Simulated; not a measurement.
## How far is this ZrBr from the hull?

All numbers below come from an electronic-structure code, DFT PBE, scalar-relativistic, plane waves, PAW. All cells share a 420 eV cutoff and Γ-centred k meshes spaced at most about 0.3 Å⁻¹ (about 0.25 or finer for metals, 2π included). No spin polarisation.

Energies over the elements count from the elements' standard structures at the same level, with no fitted energy shifts. The references include crystalline Br.

All energies are static (0 K, no zero-point motion). No dispersion correction is applied, so the spacing and binding between layers, chains or molecules are poorly described (P4/nmm, R-3m), and this can change margins and order among such cells. The reference form of Br is held partly by dispersion forces, which this level lacks.

The competitors are the elements and 3 reference phases of this chemical system (from databases or known types: ZrBr, ZrBr3, ZrBr4), relaxed at the same level; other known phases may be missing.

The candidate was reached from: random cell.

```xyz
4
Lattice="3.2987 0.0000 0.0000 0.0000 3.2987 0.0000 0.0000 0.0000 10.0150" Properties=species:S:1:pos:R:3 pbc="T T T"
Zr    0.0000    1.6493    1.1733
Zr    1.6493    0.0000    8.8417
Br    0.0000    1.6493    7.0946
Br    1.6493    0.0000    2.9204
```

**Question.** Is it stable, and against what?

**Answer.** Not the lowest form: another structure of the same formula lies lower. Its formation energy is -0.746 eV/atom. The lowest competing phase at this composition is this:

| phase | space group | source | share of atoms | ΔE_f (eV/atom) |
| --- | --- | --- | --- | --- |
| ZrBr | R-3m (No. 166) | Materials Project | 1.0000 | -1.016 |

The candidate lies 0.27 eV/atom above this phase. The candidate matches no cell in the subsets of the Crystallography Open Database and the Materials Project at hand. The margin is far too high for a likely synthesis.
